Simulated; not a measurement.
Consider the following.

A bilayer cut from bulk TiS$_{2}$ (CdI2 type), in the bulk's stacking and in-plane cell, with 15 Å of vacuum. The upper layer (atoms 4 to 6) slides over the lower.

```yaml
crystal:
  lattice:
    - [3.40998, 0.00000, 0.00000]
    - [1.70499, 2.95313, 0.00000]
    - [0.00000, 0.00000, 23.55264]
  atoms:
    - { symbol: S, position: [0.66667, 0.66667, 0.31792] }
    - { symbol: Ti, position: [0.00000, 0.00000, 0.37769] }
    - { symbol: S, position: [0.33333, 0.33333, 0.43735] }
    - { symbol: S, position: [0.66667, 0.66667, 0.56265] }
    - { symbol: Ti, position: [0.00000, 0.00000, 0.62231] }
    - { symbol: S, position: [0.33333, 0.33333, 0.68208] }
```

In-plane vectors a = (3.410, 0.000) Å, b = (1.705, 2.953) Å, area 10.07 Å². The shift is s times the vector a + b (length 5.906 Å), so s = 1 restores the start. Atoms relax along the normal only. γ = [E(shift) − E(0)] / area.

These are r2SCAN+rVV10 (plane waves to 500 eV, PAW, scalar-relativistic) values and carry that method's errors. k mesh 16×16×1 (Γ-centred), Fermi-Dirac smearing 0.05 eV. E is the zero-smearing estimate. TiS2 is run without spin polarisation. TiS2 was relaxed with its symmetry unable to fall. γ is measured from zero shift.

The scan covers s from 0.000 to 0.917 in 12 points.

**Question.** At which s is γ highest?

**Answer.** s = 0.667.

**Question.** Does γ have a local minimum between the ends of the line, and at which s?

**Answer.** s = 0.333.

**Question.** What is γ at the local minimum s = 0.333?

**Answer.** 46 mJ/m².

**Question.** By how much does the gap between the layers widen from the lowest to the highest stacking on this line?

**Answer.** 0.6 Å.

**Question.** Which barrier is met on the easier way from s = 0 (or 1) to s = 0.333?

**Answer.** 49 mJ/m².

(The slope of γ gives the shear force per area between the displaced halves; near zero shift its curvature is an elastic stiffness.)
